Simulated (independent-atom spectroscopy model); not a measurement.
**AsI₅F₆: electron backscattering and penetration**

Material: AsI₅F₆, density 4.268 g/cm³ (from a DFT-relaxed cell). Monte Carlo simulation with 6000 electron tracks, free-atom Dirac elastic cross sections and the Joy-Luo stopping power; no straggling, secondaries or channelling.

Beam tilt 0° from the normal.

```csv
beam (keV),backscatter coefficient,mean exit energy / beam energy,depth holding 99 % of tracks (nm),median deposition depth (nm),radius holding 90 % of exits (nm)
2,0.35,0.71,71,21,31
5,0.36,0.71,260,76,130
7,0.37,0.72,420,130,220
```

Run: 0.40 s of CPU time on 1 thread of Intel(R) Xeon(R) Processor @ 2.60GHz (shared host), peak memory 0.87 GiB.
